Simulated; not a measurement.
## Reading a calculation: NaCmSe₂ in the NaFeO2-type structure

The computed numbers are results of PBE, scalar-relativistic (collinear spin) in a plane-wave PAW code at 420 eV, Γ-centred 6×6×3 mesh, 0.05 eV Gaussian smearing; PAW files: the program's generated set soft_2.

The cell came from substitution into a structure type; whether the compound takes it is for experiment to say.

The relaxed structure (symmetry read at 0.01 Å). It takes space group R-3m (No. 166, trigonal). The conventional cell has a = 4.230 Å, b = 4.230 Å, c = 20.978 Å, α = 90.00°, β = 90.00°, γ = 120.00°. Around Na (site symmetry -3m) lie 6 Se at 3.08 Å. Cm (site symmetry -3m) is surrounded by 6 Se at 2.93 to 2.94 Å. Around Se (site symmetry 3m) lie 3 Cm at 2.93 to 2.94 Å and 3 Na at 3.08 Å. (Neighbours are counted to 15 % beyond the shortest distance.)

Should it be a metal or an insulator?

Formal charges Na⁺, Cm³⁺, Se²⁻ leave Cm³⁺ with an open 5f⁷ shell. A part-filled shell gives a gap only if something splits it: here on each such atom exchange fills one spin channel and leaves the other empty, so the half-filled shell acts almost as a closed one, and the gap is 1.64 eV.

What kind of gap is it?

It is indirect: 1.64 eV, against 1.79 eV for the smallest direct gap. Within 0.6 eV of the edges the projected states are 77 % Se 4p at the top of the valence band and 92 % Cm 5f at the bottom of the conduction band. Without a U the empty f levels lie too low, so this edge is partly the functional's doing; with a U it could pass to the Cm d band and the gap widen.

What moment should the f shell carry?

Hund's first rule gives Cm³⁺ with 7 f electrons 7 unpaired spins, a spin moment of 7 μB; the run has 6.65 μB on Cm (atomic spheres) and 7.22 f electrons on orthogonalised orbitals. The moment is close to the ion's, so in this run the shell is localised and nearly fully polarised.

What fixes the bond lengths?

Shannon's ionic radii give a check on the bond lengths: Na⁺ with 6 neighbours 1.02 Å + Se²⁻ 1.98 Å = 3.00 Å against a computed mean of 3.08 Å; Cm³⁺ with 6 neighbours 0.97 Å + Se²⁻ 1.98 Å = 2.95 Å against a computed mean of 2.93 Å. Sums and bonds agree within 3 %, so ion sizes set the bond lengths.

How ionic is it?

Bader charges against formal ones: Na +0.85 (+1), Cm +1.65 (+3), Se −1.25 (−2). The cations give up 62 % of the formal charge; Bader charges stay under formal ones because the anions' density reaches into the cations' basins, the more so the higher the formal charge and the softer the anion.

All results together:

| Quantity | Value |
| --- | --- |
| Volume | 27.09 Å³/atom |
| Band gap | 1.64 eV |
| Smallest direct gap | 1.79 eV (over both spins) |
| Magnetic state | antiferromagnetic |
| Site spin moments | Cm 6.65, -6.65 μB |
| Spin moment of the cell | 0.00 μB |
| Bader charges | Na 0.85; Cm 1.65; Se -1.25 e |
| f electrons (orthogonalised atomic orbitals) | Cm 7.22 |

Semilocal functionals without a U place occupied f levels too high and empty ones too low, so gaps that touch them come out too small. For elements this heavy, spin–orbit coupling would shift levels and gaps; it isn't included here. The run wasn't fully tested for a lower electronic state. Site moments are of spin, integrated over atomic spheres.

Timing: the run behind this (8 atoms in its input, 2 SCF iterations) took 5.7 min (wall time) on 2 threads (processor not recorded). The program was a development build.
